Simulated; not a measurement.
# Is this CdS5 stable against decomposition?

Level of theory: DFT PBE, scalar-relativistic, plane waves, PAW. All cells share a 420 eV cutoff and Γ-centred k meshes spaced about 0.3 Å⁻¹ or finer (0.25 for metals, 2π included). No spin polarisation.

The zero of energy is the elements' standard structures at the same level; no fitted shifts are applied.

All energies are static (0 K, no zero-point motion). Weakly bound directions are ill-defined at this level, which has no dispersion term (CdS5 P1). The reference form of S is held partly by dispersion forces, which this level lacks.

The competitors are the elements and 3 reference phases of this chemical system (from databases or known types: Cd2S, CdS, CdS2), relaxed at the same level; other known phases may be missing.

The candidate was reached from: a relaxed cell, shaken at random and relaxed again.

```cif
data_structure
_symmetry_space_group_name_H-M 'P1'
_symmetry_Int_Tables_number 1
_cell_length_a 4.7152
_cell_length_b 4.8123
_cell_length_c 16.9438
_cell_angle_alpha 84.802
_cell_angle_beta 84.130
_cell_angle_gamma 89.996
_cell_volume 380.86
loop_
_atom_site_label
_atom_site_type_symbol
_atom_site_symmetry_multiplicity
_atom_site_Wyckoff_symbol
_atom_site_fract_x
_atom_site_fract_y
_atom_site_fract_z
_atom_site_occupancy
Cd1 Cd 1 a 0.98692 0.08448 0.00175 1
Cd2 Cd 1 a 0.48792 0.58568 0.99878 1
S1 S 1 a 0.63828 0.13237 0.68545 1
S2 S 1 a 0.32935 0.42331 0.73135 1
S3 S 1 a 0.18019 0.64793 0.63930 1
S4 S 1 a 0.48948 0.96728 0.59337 1
S5 S 1 a 0.07308 0.99457 0.26844 1
S6 S 1 a 0.34921 0.27957 0.31473 1
S7 S 1 a 0.13345 0.45019 0.40642 1
S8 S 1 a 0.85734 0.76451 0.35989 1
S9 S 1 a 0.96223 0.56315 0.06858 1
S10 S 1 a 0.51256 0.10697 0.93194 1
```

Problem. Into what would it decompose?

Solution. Its formation energy is -0.100 eV/atom. The lowest competing mixture at this composition is this:

| phase | space group | source | share of atoms | ΔE_f (eV/atom) |
| --- | --- | --- | --- | --- |
| S | - | element | 0.6667 | -0.0011 |
| CdS | P6_3mc (No. 186) | COD | 0.3333 | -0.660 |

The lowest database cell of S (-0.0011) lies slightly below the reference, hence the non-zero entry.

The mixture lies at -0.221 eV/atom, and the candidate lies 121 meV/atom above it (120 meV/atom from unrounded values). The candidate matches no cell in the subsets of the Crystallography Open Database and the Materials Project at hand. It is metastable at best. Phonons aren't part of this comparison. It holds S–S chains (shortest 2.00 Å).
